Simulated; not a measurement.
TiO2 (anatase, I4_1/amd) under volume change, the unnamed program at the PBE level (PAW), shape and atoms relaxed at each volume.

```json
[
 {"V (Å³/atom)": "10.615", "E − E(relaxed) (meV/atom)": "56.5", "P (GPa)": "18.05", "gap on the k-mesh (eV)": "1.99"},
 {"V (Å³/atom)": "10.965", "E − E(relaxed) (meV/atom)": "24.3", "P (GPa)": "11.50", "gap on the k-mesh (eV)": "2.07"},
 {"V (Å³/atom)": "11.315", "E − E(relaxed) (meV/atom)": "?", "P (GPa)": "?", "gap on the k-mesh (eV)": "?"},
 {"V (Å³/atom)": "11.665", "E − E(relaxed) (meV/atom)": "0.0", "P (GPa)": "0.01", "gap on the k-mesh (eV)": "2.14"},
 {"V (Å³/atom)": "12.015", "E − E(relaxed) (meV/atom)": "?", "P (GPa)": "?", "gap on the k-mesh (eV)": "?"},
 {"V (Å³/atom)": "12.365", "E − E(relaxed) (meV/atom)": "21.0", "P (GPa)": "-9.26", "gap on the k-mesh (eV)": "2.12"},
 {"V (Å³/atom)": "12.715", "E − E(relaxed) (meV/atom)": "45.5", "P (GPa)": "-13.07", "gap on the k-mesh (eV)": "2.10"}
]
```

Task: What belongs in the gaps?

Result: 
- 12.015, E − E(relaxed) (meV/atom): 5.4
- 12.015, P (GPa): -4.91
- 12.015, gap on the k-mesh (eV): 2.14
- 11.315, E − E(relaxed) (meV/atom): 5.9
- 11.315, P (GPa): 5.49
- 11.315, gap on the k-mesh (eV): 2.11

Task: What does a third-order Birch–Murnaghan fit give for V₀, B₀ and B′?

Result: V₀ = 11.67 Å³/atom, B₀ = 171 GPa, B′ = 2.5.

The PBE relaxation kept the symmetry of its start. The run is not spin-polarised.

Potentials: the later of the program's two PAW sets.
